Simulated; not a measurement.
### Question
Zr3O in space group R-3c (No. 167; Zr on 18e, O on 6b) is relaxed with PBE in a plane-wave PAW code. What lattice parameters of the conventional cell result?

### Answer
a = 5.659 Å, c = 15.630 Å.

### Question
Give the free coordinates with the occupied sites.

### Answer
In one choice of origin and axes:

```
atom  site  symmetry       x       y       z
----  ----  --------  ------  ------  ------
Zr     18e        .2  0.3410  0.3410  0.2500
O       6b       -3.  0.0000  0.0000  0.0000
```

### Question
Is it a metal or does it have a gap at this level?

### Answer
No gap at this level.

The workflow started from a Materials Project entry (that database holds measured and hypothetical structures alike); the Crystallography Open Database files this formula in space group No. 167, but the cells were not matched. Its standing as an ambient phase is unchecked. Symmetry was held in the PBE relaxation; whether a distortion lowers the energy is not shown. No spin polarisation was allowed. Spin–orbit coupling is left out wherever it is not named.

Potentials: the earlier of the program's two PAW sets.
